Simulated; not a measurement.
An input:

Input:
```yaml
crystal:
  lattice:
    - [-2.0976025434, 2.0976025434, 8.9582777357]
    - [2.0976025434, -2.0976025434, 8.9582777357]
    - [2.0976025434, 2.0976025434, -8.9582777357]
  atoms:
    - { symbol: In, position: [0.3371961558, 0.3371961558, 0.0] }
    - { symbol: In, position: [0.6628038442, 0.6628038442, 0.0] }
    - { symbol: Ga, position: [0.0, 0.0, 0.0] }
    - { symbol: As, position: [0.25, 0.75, 0.5] }
    - { symbol: As, position: [0.5749847996, 0.0749847996, 0.5] }
    - { symbol: As, position: [0.9250152004, 0.4250152004, 0.5] }
kpoints:
  mp_grid: { grid: [14, 14, 14] }
  band_path:
    path:
      - [[0.0, 0.0, 0.0], [0.0, 0.0, 0.5], [0.25, 0.25, 0.25], [0.0, 0.5, 0.0], [0.0, 0.0, 0.0], [0.5, 0.5, -0.5], [0.2637068407, 0.7362931593, -0.2637068407]]  # Γ-X-P-N-Γ-M-S
      - [[-0.2637068407, 0.2637068407, 0.2637068407], [0.0, 0.0, 0.0]]  # S_0-Γ
      - [[0.0, 0.0, 0.5], [-0.0274136814, 0.0274136814, 0.5]]  # X-R
      - [[0.5, 0.5, -0.0274136814], [0.5, 0.5, -0.5]]  # G-M
    npoints: 12
basis: { xc_grid: 2 }
hamiltonian:
  xc: pbesol
  pseudopotentials: { kind: paw }
scf:
  n_extra_bands: 12
  convergence: { dr2_threshold: 0.0000000001 }
  occupations: { method: gaussian, width: 0.05 }
checkpoint: { write: metal.run }
output:
  forces: true
  stress: true
  eigenvalues: true
  cutoff_correction: 700 eV
  dos:
    e_range: [-15.0, 12.0]
    de: 0.05
    nscf_kmesh: { grid: [21, 21, 21] }
    projected: { site_lists: { cell: [As, Ga, In] } }
```

Question: How many symmetry operations and irreducible k-points will the run report?

Answer: 8 operations, 244 of 2744 k-points.

Question: With a cutoff of 420 eV, how many plane waves at Γ?

Answer: 3033.

It took very roughly 11 core-minutes on shared server cores.

Space group I-4m2. The workflow started from a Materials Project entry (that database holds measured and hypothetical structures alike); the Crystallography Open Database copy checked does not list it. With In and Ga taken as one species the cell is close to zinc blende, of the higher symmetry F-43m, so it may be an ordered model of a mixed-site phase. Whether it is the stable phase at ambient conditions was not checked. The PBEsol relaxation kept the symmetry of its start; whether a distortion lowers the energy is not shown.

Potentials: the later of the program's two PAW sets.

The program is a plane-wave DFT code.
